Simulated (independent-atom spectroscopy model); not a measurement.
X-ray reflectivity of ZnSe / InP / Si

Model calculation of the specular X-ray reflectivity by Parratt recursion with Névot-Croce roughness and Henke factors; no beam divergence or background; θ is the grazing angle of incidence, not 2θ. Photon energy 6930.3 eV; layers from the top.

```
layer  density (g/cm³)  thickness (nm)  roughness of its top (nm)
 ZnSe             5.03            12.3                       0.23
  InP             4.29              47                       0.44
   Si             2.33       substrate                       0.75
```

| θ (°) | log₁₀ R |
| --- | --- |
| 0.07 | -0.01 |
| 0.09 | -0.01 |
| 0.11 | -0.01 |
| 0.13 | -0.01 |
| 0.15 | -0.02 |
| 0.17 | -0.02 |
| 0.19 | -0.02 |
| 0.21 | -0.03 |
| 0.23 | -0.03 |
| 0.25 | -0.04 |
| 0.27 | -0.05 |
| 0.29 | -0.06 |
| 0.31 | -0.08 |
| 0.33 | -0.16 |
| 0.35 | -0.30 |
| 0.37 | -0.50 |
| 0.39 | -0.64 |
| 0.41 | -0.84 |
| 0.43 | -1.11 |
| 0.45 | -1.17 |
| 0.47 | -1.45 |
| 0.49 | -1.71 |
| 0.51 | -1.63 |
| 0.53 | -1.83 |
| 0.55 | -2.05 |
| 0.57 | -1.86 |
| 0.59 | -1.87 |
| 0.61 | -2.10 |
| 0.63 | -2.06 |
| 0.65 | -1.94 |
| 0.67 | -2.05 |
| 0.69 | -2.28 |
| 0.71 | -2.23 |
| 0.73 | -2.16 |
| 0.75 | -2.33 |
| 0.77 | -2.60 |
| 0.79 | -2.54 |
| 0.81 | -2.49 |
| 0.83 | -2.70 |
| 0.85 | -2.98 |
| 0.87 | -2.82 |
| 0.89 | -2.74 |
| 0.91 | -2.93 |
| 0.93 | -3.10 |
| 0.95 | -2.89 |
| 0.97 | -2.81 |
| 0.99 | -2.95 |
| 1.01 | -3.09 |
| 1.03 | -2.95 |
| 1.05 | -2.88 |
| 1.07 | -3.00 |
| 1.09 | -3.19 |
| 1.11 | -3.13 |
| 1.13 | -3.05 |
| 1.15 | -3.17 |
| 1.17 | -3.41 |
| 1.19 | -3.42 |
| 1.21 | -3.31 |
| 1.23 | -3.40 |
| 1.25 | -3.65 |

The reflectivity stays below one half from 0.37° on. Away from its ends the grid shows 10 minima deeper than 0.02 in log₁₀ R, and log₁₀ R is -3.6 at 1.25°.
